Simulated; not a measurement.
Input, command and steps of a relaxation.

```yaml
crystal:
  lattice:
    - [0.0, 3.933622869, 3.933622869]
    - [3.933622869, 0.0, 3.933622869]
    - [3.933622869, 3.933622869, 0.0]
  atoms:
    - { symbol: Sr, position: [0.25, 0.25, 0.25] }
    - { symbol: Sr, position: [0.75, 0.75, 0.75] }
    - { symbol: Co, position: [0.5, 0.5, 0.5], spin: 2.35 }
    - { symbol: Re, position: [0.0, 0.0, 0.0], spin: -0.17 }
    - { symbol: O, position: [0.7658, 0.2342, 0.2342] }
    - { symbol: O, position: [0.2342, 0.7658, 0.2342] }
    - { symbol: O, position: [0.2342, 0.7658, 0.7658] }
    - { symbol: O, position: [0.7658, 0.2342, 0.7658] }
    - { symbol: O, position: [0.2342, 0.2342, 0.7658] }
    - { symbol: O, position: [0.7658, 0.7658, 0.2342] }
basis:
  ecutwfc: 420
kpoints:
  mp_grid: { grid: [4, 4, 4] }
hamiltonian:
  xc: pbe
scf:
  occupations: { method: gaussian, width: 0.1 }
  lower_state_search: "off"
output:
  forces: true
  stress: true
  eigenvalues: true
  populations: true
magnetization:
  spin_polarized: true
relax:
  adjacent_minimum: "off"
  f_tol: 0.04
  max_steps: 70
  cell: { stress_tol: 0.4 }
```

```bash
dft run input.yaml --threads 1 --pin off --max-ram 2560MiB --backend cpu --events-out ev --progress --plain --runs-dir out
```

The calculation used DFT PBE, scalar-relativistic, plane waves, PAW.

Of 5 frames 5 are shown, positions in Å and forces in eV/Å; the SCF threshold varies from step to step. Steps run on the plane waves of an earlier cell, with a Pulay correction in the pressure. The basis is chosen afresh for the last frame, the zero of the energies, and at times for earlier ones too; energy and pressure step there, also at an unchanged geometry.

```xyz
10
Lattice="0.0000 3.9336 3.9336 3.9336 0.0000 3.9336 3.9336 3.9336 0.0000" Properties=species:S:1:pos:R:3:forces:R:3 pbc="T T T" step=1 free_energy_over_end_meV_per_atom=50.23 pressure_GPa=11.97
Sr    1.9668    1.9668    1.9668    0.0000    0.0000    0.0000
Sr    5.9004    5.9004    5.9004    0.0000    0.0000    0.0000
Co    3.9336    3.9336    3.9336    0.0000    0.0000    0.0000
Re    0.0000    0.0000    0.0000    0.0000    0.0000    0.0000
O     1.8425    3.9336    3.9336    2.4896    0.0000    0.0000
O     3.9336    1.8425    3.9336    0.0000    2.4896    0.0000
O     6.0247    3.9336    3.9336   -2.4896    0.0000    0.0000
O     3.9336    6.0247    3.9336    0.0000   -2.4896    0.0000
O     3.9336    3.9336    1.8425    0.0000    0.0000    2.4896
O     3.9336    3.9336    6.0247    0.0000    0.0000   -2.4896
10
Lattice="0.0000 3.9874 3.9874 3.9874 0.0000 3.9874 3.9874 3.9874 0.0000" Properties=species:S:1:pos:R:3:forces:R:3 pbc="T T T" step=2 free_energy_over_end_meV_per_atom=4.94 pressure_GPa=-0.53
Sr    1.9937    1.9937    1.9937    0.0000    0.0000    0.0000
Sr    5.9811    5.9811    5.9811    0.0000    0.0000    0.0000
Co    3.9874    3.9874    3.9874    0.0000    0.0000    0.0000
Re    0.0000    0.0000    0.0000    0.0000    0.0000    0.0000
O     1.9037    3.9874    3.9874    0.4472    0.0000    0.0000
O     3.9874    1.9037    3.9874    0.0000    0.4472    0.0000
O     6.0711    3.9874    3.9874   -0.4472    0.0000    0.0000
O     3.9874    6.0711    3.9874    0.0000   -0.4472    0.0000
O     3.9874    3.9874    1.9037    0.0000    0.0000    0.4472
O     3.9874    3.9874    6.0711    0.0000    0.0000   -0.4472
10
Lattice="0.0000 3.9722 3.9722 3.9722 0.0000 3.9722 3.9722 3.9722 0.0000" Properties=species:S:1:pos:R:3:forces:R:3 pbc="T T T" step=3 free_energy_over_end_meV_per_atom=1.60 pressure_GPa=-0.04
Sr    1.9861    1.9861    1.9861    0.0000    0.0000    0.0000
Sr    5.9584    5.9584    5.9584    0.0000    0.0000    0.0000
Co    3.9722    3.9722    3.9722    0.0000    0.0000    0.0000
Re    0.0000    0.0000    0.0000    0.0000    0.0000    0.0000
O     1.9121    3.9722    3.9722    0.0896    0.0000    0.0000
O     3.9722    1.9121    3.9722    0.0000    0.0896    0.0000
O     6.0324    3.9722    3.9722   -0.0896    0.0000    0.0000
O     3.9722    6.0324    3.9722    0.0000   -0.0896    0.0000
O     3.9722    3.9722    1.9121    0.0000    0.0000    0.0896
O     3.9722    3.9722    6.0324    0.0000    0.0000   -0.0896
10
Lattice="0.0000 3.9693 3.9693 3.9693 0.0000 3.9693 3.9693 3.9693 0.0000" Properties=species:S:1:pos:R:3:forces:R:3 pbc="T T T" step=4 free_energy_over_end_meV_per_atom=1.40 pressure_GPa=0.03
Sr    1.9846    1.9846    1.9846    0.0000    0.0000    0.0000
Sr    5.9539    5.9539    5.9539    0.0000    0.0000    0.0000
Co    3.9693    3.9693    3.9693    0.0000    0.0000    0.0000
Re    0.0000    0.0000    0.0000    0.0000    0.0000    0.0000
O     1.9143    3.9693    3.9693    0.0009    0.0000    0.0000
O     3.9693    1.9143    3.9693    0.0000    0.0009    0.0000
O     6.0242    3.9693    3.9693   -0.0009    0.0000    0.0000
O     3.9693    6.0242    3.9693    0.0000   -0.0009    0.0000
O     3.9693    3.9693    1.9143    0.0000    0.0000    0.0009
O     3.9693    3.9693    6.0242    0.0000    0.0000   -0.0009
10
Lattice="0.0000 3.9693 3.9693 3.9693 0.0000 3.9693 3.9693 3.9693 0.0000" Properties=species:S:1:pos:R:3:forces:R:3 pbc="T T T" step=5 free_energy_over_end_meV_per_atom=0.00 pressure_GPa=0.22
Sr    1.9846    1.9846    1.9846    0.0000    0.0000    0.0000
Sr    5.9539    5.9539    5.9539    0.0000    0.0000    0.0000
Co    3.9693    3.9693    3.9693    0.0000    0.0000    0.0000
Re    0.0000    0.0000    0.0000    0.0000    0.0000    0.0000
O     1.9143    3.9693    3.9693    0.0004    0.0000    0.0000
O     3.9693    1.9143    3.9693    0.0000    0.0004    0.0000
O     6.0242    3.9693    3.9693   -0.0004    0.0000    0.0000
O     3.9693    6.0242    3.9693    0.0000   -0.0004    0.0000
O     3.9693    3.9693    1.9143    0.0000    0.0000    0.0004
O     3.9693    3.9693    6.0242    0.0000    0.0000   -0.0004
```

The start puts this composition into another compound's structure type, which needn't suit it. At the end the space group is Fm-3m (tolerance 0.05 Å).

Time: 60 s on 1 thread of Arm Neoverse V1 (shared host), peak memory 0.48 GiB.

The k mesh is coarse. Spin-orbit coupling is left out, which matters for the bands of heavy elements. 